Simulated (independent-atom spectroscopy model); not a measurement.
**HfTc₂: calculated X-ray and electron spectroscopy data**

Density 12.48 g/cm³ (from a DFT-relaxed cell); formula mass 376 g/mol; mass fractions Hf 47.4 %, Tc 52.6 %.

**Photoelectron survey.** Peak areas are calculated for a homogeneous solid (computed cross sections, dipole angular factors, TPP-2M paths, tabulated binding energies of the elements, no chemical shifts). The TPP-2M gap parameter is set to 0, which shortens the paths if the solid is an insulator. At this photon energy non-dipole terms are ignored and TPP-2M is extrapolated. Listed are full shells bound by more than 14 eV, with kinetic energy above 150 eV and area above 1 % of the strongest (a doublet is listed only if both partners pass the cuts on binding and kinetic energy, and then whole if its stronger partner passes 1 %); Auger lines and the 2s levels of N, O and F are left out, and shallow levels are bands in real solids.

Conditions: photon energy 9251.7 eV, 60° between source and analyser.

Peaks as binding energy (eV) (assignment, relative intensity): 29.9 (Hf 5p3/2, 2.6), 38.0 (Hf 5p1/2, 1.6), 39.9 (Tc 4p3/2, 3.1), 42.3 (Tc 4p1/2, 1.8), 64.2 (Hf 5s, 2.0), 69.5 (Tc 4s, 4.0), 211.5 (Hf 4d5/2, 9.4), 220.0 (Hf 4d3/2, 7.2), 253.9 (Tc 3d5/2, 2.8), 257.6 (Tc 3d3/2, 2.0), 380.7 (Hf 4p3/2, 18.9), 417.7 (Tc 3p3/2, 19.6), 438.2 (Hf 4p1/2, 11.2), 447.6 (Tc 3p1/2, 11.1), 538.0 (Hf 4s, 11.0), 544.0 (Tc 3s, 21.4), 1662.0 (Hf 3d5/2, 42.1), 1716.0 (Hf 3d3/2, 31.8), 2107.0 (Hf 3p3/2, 71.8), 2365.0 (Hf 3p1/2, 40.6), 2601.0 (Hf 3s, 34.5), 2677.0 (Tc 2p3/2, 100.0), 2793.0 (Tc 2p1/2, 56.4), 3043.0 (Tc 2s, 88.7).

**X-ray fluorescence.** Calculated with the Sherman equation for a thick sample under monochromatic light: primary fluorescence only, ideal detector. Only a fixed set of main lines is modelled (Kα, Kβ; from Sc Lℓ, Lη, Lα, Lβ1-4,6,15, Lγ1-3; from Gd Mα and Mβ, which are rough), and Siegbahn partners within 80 eV are merged at their weighted mean. Lines under 1 keV or 0.3 % are left out.

Conditions: 30 keV photons, incidence 30°, take-off 60° from the surface.

```csv
energy (keV),assignment,relative intensity,depth (μm)
2.424,"Tc Lα1,2",0.36,0.41
7.893,"Hf Lα1,2",5.4,3.3
8.905,Hf Lβ4,1.1,4.1
9.023,Hf Lβ1,4.6,4.2
9.163,Hf Lβ3,1.5,4.4
9.346,"Hf Lβ2,15",1.3,4.5
10.516,Hf Lγ1,0.76,3.8
10.866,"Hf Lγ2,3",0.53,3.4
18.251,Tc Kα2,52.1,7.7
18.367,Tc Kα1,100.0,7.7
20.612,"Tc Kβ1,3",30.1,8.9
21.005,Tc Kβ2,4.8,9.1
```

The depth is the 1/e sampling depth of each line in this geometry.

**X-ray optical constants.** With n = 1 − δ + iβ, δ and β are computed by summing Henke factors over the formula unit; they are rough near edges. The attenuation length counts photoabsorption alone, and no critical angle is given where β exceeds 0.3 δ.

| hν (eV) | δ | β | attenuation length (μm) | critical angle (°) |
| --- | --- | --- | --- | --- |
| 82.1 | 9.242e-02 | 3.192e-02 | 0.0377 | – |
| 91.84 | 7.026e-02 | 2.216e-02 | 0.0485 | – |
| 183 | 1.499e-02 | 8.941e-03 | 0.0603 | – |
| 1740 | 4.830e-04 | 2.329e-04 | 0.243 | – |
| 2293.2 | 3.255e-04 | 1.005e-04 | 0.428 | – |
| 2984.3 | 2.052e-04 | 7.703e-05 | 0.429 | – |
| 5020 | 8.400e-05 | 1.318e-05 | 1.49 | 0.743 |
| 6930.3 | 4.395e-05 | 4.131e-06 | 3.45 | 0.537 |
| 9251.7 | 2.380e-05 | 1.429e-06 | 7.46 | 0.395 |
| 9930 | 2.069e-05 | 1.987e-06 | 5.00 | 0.369 |

The total electron density is 3.15 per Å³.

**Electron mean free paths.** Calculated: TPP-2M for λ, Dirac partial waves of free atoms for elastic scattering, and the effective attenuation length L = λ(1 − 0.738 ω), ω being the single-scattering albedo. The TPP-2M gap parameter is set to 0, which shortens the paths if the solid is an insulator. Both formulas are extrapolated above 2 keV.

TPP-2M valence count per formula unit: 18; free-electron plasmon energy 22.2 eV.

| energy (eV) | inelastic λ (nm) | elastic (nm) | transport (nm) | albedo | attenuation length (nm) |
| --- | --- | --- | --- | --- | --- |
| 100 | 0.475 | 0.169 | 0.745 | 0.389 | 0.338 |
| 164 | 0.543 | 0.225 | 0.944 | 0.365 | 0.397 |
| 200 | 0.592 | 0.252 | 1.04 | 0.363 | 0.433 |
| 300 | 0.732 | 0.319 | 1.22 | 0.376 | 0.529 |
| 342 | 0.791 | 0.343 | 1.32 | 0.375 | 0.572 |
| 700 | 1.27 | 0.500 | 2.15 | 0.371 | 0.921 |
| 5000 | 5.78 | 1.46 | 22.9 | 0.202 | 4.92 |
| 8000 | 8.53 | 1.95 | 45.5 | 0.158 | 7.54 |
